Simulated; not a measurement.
TiFe (CsCl type), relaxed and computed with several functionals (plane waves, PAW).

```csv
functional,a (Å),ΔH_f (eV/atom)
PBEsol,2.916,-0.47
LDA,[?],[?]
r²SCAN,2.938,-0.23
```

Fill in the missing entries.


- LDA, a (Å): 2.885
- LDA, ΔH_f (eV/atom): -0.54

Standing as an ambient phase not checked: TiFe, CsCl type. All cells were relaxed under the symmetry of their starts (and spin orders); stability against distortions was not tested throughout. Rows with no word on spin ran without spin polarisation.

Potentials: the later of the program's two PAW sets.

The program is a plane-wave DFT code.

Formation energies count from the lowest solids of the elements computed at the same level, not from gases.
